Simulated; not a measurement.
The relaxed structure here is a generated cell of HgTe: the first start was made by placing the elements on the sites of a structure type, and the end was not matched to a known phase here, so it may be hypothetical. Known forms of HgTe include space group No. 216.

A relaxed structure of HgTe. Calculation: r2SCAN (plane waves to 500 eV, PAW, scalar-relativistic).

```
CELL_PARAMETERS angstrom
      4.27138     0.00000     0.00000
     -2.13569     3.69912     0.00000
      0.00000     0.00000    21.67628
ATOMIC_POSITIONS crystal
  Hg 0.00000 0.00000 0.25000
  Hg 0.00000 0.00000 0.75000
  Hg 0.33333 0.66667 0.58203
  Hg 0.66667 0.33333 0.08203
  Hg 0.66667 0.33333 0.41797
  Hg 0.33333 0.66667 0.91797
  Te 0.00000 0.00000 0.00000
  Te 0.00000 0.00000 0.50000
  Te 0.33333 0.66667 0.16224
  Te 0.66667 0.33333 0.66224
  Te 0.66667 0.33333 0.83776
  Te 0.33333 0.66667 0.33776
```

Problem. Determine the symmetry and give the standard cell with its independent sites.

Solution. Space group P6₃/mmc (No. 194); a = 4.271 Å, b = 4.271 Å, c = 21.676 Å, α = 90.00°, β = 90.00°, γ = 120.00°

```csv
atom,site,symmetry,x,y,z
Hg,2b,-6m2,0.0000,0.0000,0.2500
Hg,4f,3m.,0.6667,0.3333,0.0820
Te,2a,-3m.,0.0000,0.0000,0.0000
Te,4f,3m.,0.3333,0.6667,0.1622
```

This is the AFLOW prototype AB_hP12_194_af_bf (as in MoC).

Problem. Give the shortest distances between elements (the closest pairs, up to four, under 3.6 Å).

Solution. Hg–Te 3.02 Å.

- Volume per atom: 28.54 Å³
- Density: 9.55 g/cm³
- Band gap: no gap (metallic)
- Density of states at the Fermi level: about 0.48 states/eV/atom (0.05 eV Fermi–Dirac broadening, 10×10×2 k-mesh)

No spin polarisation in the result.

The run could not lose the symmetry of its start: the end is stationary, and may be a saddle point rather than a minimum.
